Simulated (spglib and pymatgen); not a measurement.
**Sr3SbN in Pm-3m**

```cif
data_NSbSr3
_chemical_formula_sum 'Sr3 Sb1 N1'
_space_group_name_H-M_alt 'Pm-3m'
_space_group_IT_number 221
_space_group_name_Hall '-P 4 2 3'
_cell_length_a 5.19497
_cell_length_b 5.19497
_cell_length_c 5.19497
_cell_angle_alpha 90.000
_cell_angle_beta 90.000
_cell_angle_gamma 90.000
loop_
_atom_site_label
_atom_site_type_symbol
_atom_site_symmetry_multiplicity
_atom_site_Wyckoff_symbol
_atom_site_fract_x
_atom_site_fract_y
_atom_site_fract_z
_atom_site_occupancy
Sr1 Sr 3 c 0.00000 0.50000 0.50000 1
Sb1 Sb 1 a 0.00000 0.00000 0.00000 1
N1 N 1 b 0.50000 0.50000 0.50000 1
```

### Question
Decompose the zone-centre vibrations into irreducible representations and say which are IR or Raman active.

### Answer
Point group m-3m, 5 atoms in the primitive cell, 15 modes. Γ = 4T1u + T2u. Acoustic: T1u. IR active: 3T1u. Raman active: none. Silent: T2u. (Labels as in phonopy's character tables, standard setting.)

### Question
Which tensor components does the point group allow?

### Answer
```
Property                                                                               Result
------------------------  -------------------------------------------------------------------
Point group                                                                              m-3m
Centre of inversion                                                                       yes
Chiral (Sohncke) group                                                                     no
Spontaneous polarisation                                                            forbidden
Dielectric tensor                                       1 independent; non-zero ε11, ε22, ε33
Piezoelectric tensor                                                                 all zero
Elastic tensor            3 independent; non-zero C11, C12, C13, C22, C23, C33, C44, C55, C66
```

(Cartesian frame: a along x, b in the xy plane; Voigt indices.)

The structure is the DFT-relaxed one (GGA, GGA+U or r2SCAN) of Materials Project entry mp-7752. Analysis: spglib and pymatgen, 0.01 Å.
